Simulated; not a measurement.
Relaxed polymorphs of Sn. Level of theory: PBE (plane waves to 420 eV, PAW, scalar-relativistic). One row is withheld; estimate it from its structure type, its coordination and the trend of the others.

| structure | coordination | E − E(first row) (eV/atom) | V (Å³/atom) |
|---|---|---|---|
| Fd-3m, cF8, diamond type | Sn 4 (tetrahedral) | 0.00 | 36.86 |
| I4₁/amd, tI4, AFLOW prototype A_tI4_141_a (A5, as in Sn) | – | 0.04 | 28.41 |
| P6₃/mmc, hP4, AFLOW prototype A_hP4_194_f (as in C) | – | 0.02 | 36.76 |
| P6₃/mmc, hP2, hcp (Mg type) | Sn 12 (anticuboctahedral) | 0.06 | 27.72 |
| Cmcm, oS4 | – | 0.06 | 28.27 |
| I-43d, cI16, AFLOW prototype A_cI16_220_c (as in Li) | – | ___ | ___ |
| P4/nmm, tP4, AFLOW prototype A_tP4_129_ac (A_d) | – | 0.05 | 28.04 |
| P6/mmm, hP1, AFLOW prototype A_hP1_191_a (A_f, as in Sn) | – | 0.04 | 28.46 |

Task: Some entries are withheld; supply them.

Result: 
- I-43d, cI16, AFLOW prototype A_cI16_220_c (as in Li), E − E(first row) (eV/atom): 0.05
- I-43d, cI16, AFLOW prototype A_cI16_220_c (as in Li), V (Å³/atom): 28.59

The withheld cell: I-43d (No. 220), cI16, AFLOW prototype A_cI16_220_c (as in Li); a = 7.7052 Å, b = 7.7052 Å, c = 7.7052 Å, α = 90.00°, β = 90.00°, γ = 90.00°; Sn 16c (0.194, 0.194, 0.194). Coordination numbers (neighbours up to the widest gap in distance over summed covalent radii, below 1.35; n+m marks a second, longer set).

1 run with a doubtful electronic state, a coarser numerical grid, an end not at rest or a source that can't be used is left out. Each run could gain symmetry but not lose that of its start, so entries can be saddle points. From databases, or of a type measured for this composition: Fd-3m, cF8, diamond type; I4₁/amd, tI4, AFLOW prototype A_tI4_141_a (A5, as in Sn); the others are generated cells (placed on structure types, drawn at random, substituted or restacked) that were not matched to a known phase here. Static energies at zero pressure. The runs use different k-meshes, so differences are rounded accordingly. No spin polarisation in the result.
